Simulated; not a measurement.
PaAs₃ in the AuCu3-type structure

Level of theory: DFT, PBEsol, scalar-relativistic, collinear spin; plane waves to 420 eV with PAW datasets, 8×8×8 k-mesh, Gaussian smearing of 0.05 eV. The datasets are the program's generated set soft_2.

```
Pa As
1.0
     4.24274    0.00000    0.00000
     0.00000    4.24274    0.00000
     0.00000    0.00000    4.24274
Pa As
1 3
Cartesian
  0.0000 0.0000 0.0000
  0.0000 2.1214 2.1214
  2.1214 2.1214 0.0000
  2.1214 0.0000 2.1214
```

This is a trial structure made by placing the elements on a prototype's sites, so it needn't be the stable form.

Magnetic state: non-magnetic, site spin moments none.

The run above is the reference. The same cell was run again with other input settings; several of them aren't fit for production, so the rows show the settings' effect and aren't properties of the material.

| keys changed | outcome | ΔE (meV/atom) | P (GPa) | gap on the mesh (eV) | cell moment (μB) | largest force component (eV/Å) | SCF iterations | rough core-seconds | new warnings |
| --- | --- | --- | --- | --- | --- | --- | --- | --- | --- |
| none (reference) | converged | 0.0 | -0.1 | metal | 0.00 | 0.000 | – | – | – |
| hamiltonian.dispersion: "d4"; accuracy: "medium" | converged | – | -2.8 | metal | 0.00 | 0.000 | 11 | 30 | – |
| kpoints.mp_grid.grid: [8, 8, 8] → [3, 3, 3]; hamiltonian.xc: "pbesol" → "pbe" | converged | – | 3.6 | metal | 0.20 | 0.000 | 9 | 7 | – |
| basis.ecutrho_ratio: 4 → 6 | converged | 0.0 | -0.1 | metal | 0.00 | 0.000 | 11 | 30 | – |

ΔE is the energy with the smearing extrapolated to zero. It is left out where the change alters the Hamiltonian or the spin treatment. The varied runs start from atomic densities (corrected by the program's trained start where that serves), with the default search for lower states unless a row changes it.

What happens with these changes: scf.occupations.method: "gaussian" → "fermi_dirac"; scf.occupations.width: 0.05 → 0.15; basis.ecutwfc: 420 → "600 eV"?

outcome converged, ΔE (meV/atom) 2.2, P (GPa) 0.1, gap on the mesh (eV) metal, cell moment (μB) 0.00, largest force component (eV/Å) 0.000, SCF iterations 11, rough core-seconds 70.

The pair part of a dispersion correction pulls inward (a three-body part mostly pushes out), and in metals and ionic crystals with large ions it often overbinds.

2 further runs (cut off, refused for memory, with changed atoms or starts, or in doubt) are left out.

Of the reference: No spin–orbit coupling, a notable omission for heavy elements. The starting moments died out; a magnetic state reached from other starts isn't excluded.
